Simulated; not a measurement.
Si$_{2}$H$_{2}$O$_{3}$ in space group R-3 (No. 148; Pearson symbol hR28) at seven volumes, DFT-r²SCAN+D4 with PAW potentials, shape and atoms relaxed at each. One row is withheld.

```
V (Å³/atom)  P (GPa)  gap on the k-mesh (eV)
-----------  -------  ----------------------
11.124          1.82                    6.83
11.491          1.01                    6.86
11.858          0.43                    6.89
12.225          0.00                    6.92
12.591         -0.31                    6.95
12.958         -0.52                    6.98
13.325             ?                       ?
```

Question: Fit the shown pressures and predict the withheld one.

Answer: P = (3/2)B₀(x^(7/2) − x^(5/2))[1 + (3/4)(B′ − 4)(x − 1)] with x = (V₀/V)^(2/3). Least squares on the six rows gives V₀ = 12.220 Å³/atom, B₀ = 12.2 GPa, B′ = 10.47. At V = 13.325, x = 0.9439 and P = -0.65 GPa. The run itself gave -0.65 GPa.

Question: Do the same for the gap.

Answer: A parabola in y = ln(V/V₀) gives E_g = 6.92 + (1.0)y + (0)y² eV; at y = 0.0866 that is 7.01 eV. The run gave 7.01 eV.

The first step of the workflow began from a Materials Project structure, measured or hypothetical; the Crystallography Open Database files this formula in space group No. 148, but the cells were not matched. Whether it is the stable phase at ambient conditions was not checked. The cell was relaxed with r²SCAN+D4 under the symmetry of its start; its stability against distortions is not shown here.

Potentials: the later of the program's two PAW sets.
